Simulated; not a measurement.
## A crystal of cell content CH5Cl3N2Pb at more than one level of theory

Plane-wave PAW calculations, scalar-relativistic unless spin-orbit coupling is named; Γ-centred meshes, relaxations with the symmetry kept. Pressure is positive in compression. No spin polarisation at the first level.

Plane waves to 420 eV, a k mesh through Γ of 4×4×4 on the computed 12-atom cell and Gaussian smearing (0.02 eV); no spin polarisation.

Structure relaxed with PBE+D3(BJ):

```cif
data_structure
_symmetry_space_group_name_H-M 'Pmm2'
_symmetry_Int_Tables_number 25
_cell_length_a 5.8280
_cell_length_b 5.9312
_cell_length_c 5.6568
_cell_angle_alpha 90.000
_cell_angle_beta 90.000
_cell_angle_gamma 90.000
_cell_volume 195.54
loop_
_atom_site_label
_atom_site_type_symbol
_atom_site_symmetry_multiplicity
_atom_site_Wyckoff_symbol
_atom_site_fract_x
_atom_site_fract_y
_atom_site_fract_z
_atom_site_occupancy
H1 H 2 h 0.50000 0.71996 0.24952 1
H2 H 1 d 0.50000 0.50000 0.72538 1
H3 H 2 h 0.50000 0.16679 0.53579 1
Pb1 Pb 1 a 0.00000 0.00000 0.94862 1
C1 C 1 d 0.50000 0.50000 0.53277 1
N1 N 2 h 0.50000 0.30370 0.42804 1
Cl1 Cl 1 b 0.00000 0.50000 0.96090 1
Cl2 Cl 1 a 0.00000 0.00000 0.45298 1
Cl3 Cl 1 c 0.50000 0.00000 0.92115 1
```

```tsv
level	cell	cutoff (eV)	k mesh	primitive cell	V (Å³/atom)	P (GPa; residual where relaxed)	gap on mesh (eV)
PBE+D3(BJ)	relaxed	420	4×4×4	a = 5.83 Å, b = 5.93 Å, c = 5.66 Å, α = 90.00°, β = 90.00°, γ = 90.00°	16.3	-0.04	2.16
PBE+D3(BJ) with spin-orbit coupling	same cell	420	4×4×4	a = 5.83 Å, b = 5.93 Å, c = 5.66 Å, α = 90.00°, β = 90.00°, γ = 90.00°	16.3	-0.10	1.07
```



Cost: 2 runs of about 2.8 core-minutes in all, on Intel Xeon Platinum 8488C (Sapphire Rapids) (shared hosts).